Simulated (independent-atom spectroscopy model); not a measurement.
Peak areas are calculated for a homogeneous solid (computed cross sections, dipole angular factors, TPP-2M paths, tabulated binding energies of the elements, no chemical shifts). The TPP-2M gap parameter is set to 0, which shortens the paths if the solid is an insulator. Listed are full shells bound by more than 14 eV, with kinetic energy above 150 eV and area above 1 % of the strongest (a doublet is listed only if both partners pass the cuts on binding and kinetic energy, and then whole if its stronger partner passes 1 %); Auger lines and the 2s levels of N, O and F are left out, and shallow levels are bands in real solids. Conditions: photon energy 1486.7 eV, 90° between source and analyser; density 4.157 g/cm³.

**Question.** Every element of the compound shows at least one peak. Which elements are present, and in what ratio?

```csv
binding energy (eV),relative intensity
75.1,20.0
77.3,10.4
122.5,12.5
162.5,6.0
163.6,3.1
230.9,8.8
532.0,71.8
932.7,100.0
952.3,50.2
1096.7,29.3
```

In this model the signal per atom, relative to the largest, is 1.00 for the peak at 932.7, 0.175 for the peak at 230.9, 0.287 for the peak at 532.0.

**Answer.** Cu₂SO₅. Assignments: 75.1 Cu 3p3/2, 77.3 Cu 3p1/2, 122.5 Cu 3s, 162.5 S 2p3/2, 163.6 S 2p1/2, 230.9 S 2s, 532.0 O 1s, 932.7 Cu 2p3/2, 952.3 Cu 2p1/2, 1096.7 Cu 2s. Intensity over signal per atom gives Cu 100.0/1.00 ≈ 100, S 8.8/0.175 ≈ 50, O 71.8/0.287 ≈ 250, in the ratio 2 : 1 : 5.
